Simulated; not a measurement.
Q: CaCl2 (rutile, P4_2/mnm) is relaxed with r²SCAN in a plane-wave PAW code. What lattice parameters of the conventional cell result?

A: a = 6.404 Å, c = 4.166 Å.

Q: Give the free coordinates with the occupied sites.

A: In one choice of origin and axes:

```csv
atom,site,symmetry,x,y,z
Ca,2a,m.mm,0.0000,0.0000,0.0000
Cl,4f,m.2m,0.3030,0.3030,0.0000
```

Q: Is it a metal or does it have a gap at this level?

A: A gap of 5.92 eV, direct.

The workflow started from a Materials Project entry (that database holds measured and hypothetical structures alike); the Crystallography Open Database copy checked does not list it. COD files the formula under space group No. 58. Its standing as an ambient phase is unchecked. Symmetry was held in the r²SCAN relaxation; whether a distortion lowers the energy is not shown.

Potentials: the later of the program's two PAW sets.
